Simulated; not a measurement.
ZrGe:
```cif
data_Ge4Zr4
_chemical_formula_sum 'Zr4 Ge4'
_space_group_name_H-M_alt 'P 1'
_space_group_IT_number 1
_cell_length_a 7.10400
_cell_length_b 3.94648
_cell_length_c 5.42081
_cell_angle_alpha 90.000
_cell_angle_beta 90.000
_cell_angle_gamma 90.000
loop_
_space_group_symop_operation_xyz
  'x, y, z'
loop_
_atom_site_label
_atom_site_type_symbol
_atom_site_fract_x
_atom_site_fract_y
_atom_site_fract_z
_atom_site_occupancy
Zr1 Zr 0.17806 0.25000 0.13312 1
Zr2 Zr 0.32194 0.75000 0.63312 1
Zr3 Zr 0.82194 0.75000 0.86688 1
Zr4 Zr 0.67806 0.25000 0.36688 1
Ge1 Ge 0.04744 0.25000 0.65438 1
Ge2 Ge 0.45256 0.75000 0.15438 1
Ge3 Ge 0.95256 0.75000 0.34562 1
Ge4 Ge 0.54744 0.25000 0.84562 1
```

Relaxed with PBE.

Which orbitals make up the states near the Fermi level in plane-wave PAW PBE?

Within 0.5 eV of the Fermi level: Zr 4d 77 %, Ge 4p 15 %. Projections are on Löwdin-orthogonalised atomic valence shells; empty p or d shells of many metals are not among them.

Tabulate the density of states.

States/eV per cell of 8 atoms, in 0.25 eV bins, energy from the Fermi level.

```csv
E (eV),total,Zr 4d,Ge 4p,Ge 4s
-7.85,5.13,0.98,0.67,2.90
-7.60,2.64,0.53,0.36,1.48
-7.35,1.17,0.24,0.16,0.67
-7.10,0.52,0.09,0.08,0.30
-6.85,0.00,0.00,0.00,0.00
-6.60,0.00,0.00,0.00,0.00
-6.35,0.00,0.00,0.00,0.00
-6.10,0.00,0.00,0.00,0.00
-5.85,0.00,0.00,0.00,0.00
-5.60,0.00,0.00,0.00,0.00
-5.35,0.15,0.03,0.08,0.00
-5.10,1.86,0.40,1.02,0.07
-4.85,3.57,0.74,2.06,0.13
-4.60,3.17,0.71,1.84,0.13
-4.35,3.28,0.79,1.92,0.13
-4.10,3.71,0.94,2.18,0.15
-3.85,4.18,1.20,2.40,0.15
-3.60,4.71,1.45,2.75,0.15
-3.35,5.10,1.75,2.97,0.11
-3.10,5.66,1.92,3.33,0.12
-2.85,8.40,2.76,5.02,0.20
-2.60,5.50,1.97,3.20,0.09
-2.35,6.24,3.08,2.85,0.09
-2.10,4.00,2.24,1.56,0.06
-1.85,4.45,2.87,1.31,0.05
-1.60,8.08,5.65,1.91,0.09
-1.35,6.10,4.49,1.29,0.06
-1.10,5.06,3.88,0.95,0.06
-0.85,3.88,3.04,0.67,0.04
-0.60,3.30,2.62,0.50,0.04
-0.35,4.16,3.30,0.59,0.06
-0.10,1.52,1.22,0.21,0.02
0.15,2.09,1.62,0.31,0.06
0.40,4.08,2.99,0.65,0.21
0.65,4.25,3.29,0.55,0.18
0.90,5.51,4.32,0.73,0.19
1.15,6.28,5.00,0.79,0.19
1.40,6.21,4.93,0.76,0.21
1.65,6.54,5.15,0.77,0.26
1.90,8.03,6.35,0.87,0.34
2.15,9.41,7.46,0.99,0.46
2.40,10.23,8.22,0.93,0.52
2.65,8.95,7.17,0.77,0.56
2.90,6.46,4.21,0.80,0.76
3.15,5.66,3.31,1.07,0.62
3.40,7.37,4.39,1.51,0.70
3.65,7.75,5.06,1.57,0.50
```

Space group Pnma. The cell is a constructed one: a structure type filled with these elements; the Crystallography Open Database copy checked does not list it. Its standing as an ambient phase is unchecked. The PBE relaxation kept the symmetry of its start; its stability against distortions is not shown here. The run is not spin-polarised. The volume moved by -28 % from the start of the relaxation. Spin–orbit coupling is left out wherever it is not named.

Potentials: the later of the program's two PAW sets.
